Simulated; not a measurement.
The relaxed structure here is a generated cell of BP: the first start was made by placing the elements on the sites of a structure type, and the end was not matched to a known phase here, so it may be hypothetical. Known forms of BP include space group No. 216.

The end point of a relaxation of BP. Space group C2/c (No. 15). The numbers are results of PBE (plane waves to 420 eV, PAW, scalar-relativistic), not measurements.

```xyz
4
Lattice="2.6080 -1.5778 0.0000 2.6080 1.5778 0.0000 -1.7011 0.0000 4.9631" Properties=species:S:1:pos:R:3 pbc="T T T"
B      1.3040     0.7889     0.0000
B      0.4535    -0.7889     2.4815
P      2.1827    -0.6254     1.2408
P      1.3322     0.6254     3.7223
```

```yaml
volume_per_atom: 10.21 Å³
band_gap: zero (metallic)
Density of states at the Fermi level: about 0.33 states/eV/atom (0.05 eV Fermi–Dirac broadening, 17×17×10 k-mesh)
shortest_distances: B–P 2.08 Å; P–P 2.91 Å; B–B 3.04 Å
k-mesh: 17×17×10
```

Band energies at high-symmetry points (eV from the Fermi level; labels of this space group; no spin-orbit coupling), from −5 eV up to 2.7 eV:

| point | energies |
|---|---|
| Γ | -0.73 -0.69 -0.24 0.85 1.25 1.31 1.58 |
| C | -4.90 -4.73 -2.44 0.00 |
| C2 | -4.90 -4.73 -2.44 0.00 |
| Y2 | -4.58 -4.18 -3.45 0.54 0.56 0.57 1.27 |
| M2 | -4.53 -4.53 -3.37 -3.37 -0.71 -0.71 |
| D | -3.32 -3.32 1.15 1.15 |
| D2 | -3.32 -3.32 1.15 1.15 |
| A | -1.06 -1.06 0.69 0.69 |

No spin polarisation in the result.

The run could not lose the symmetry of its start: the end is stationary, and may be a saddle point rather than a minimum.
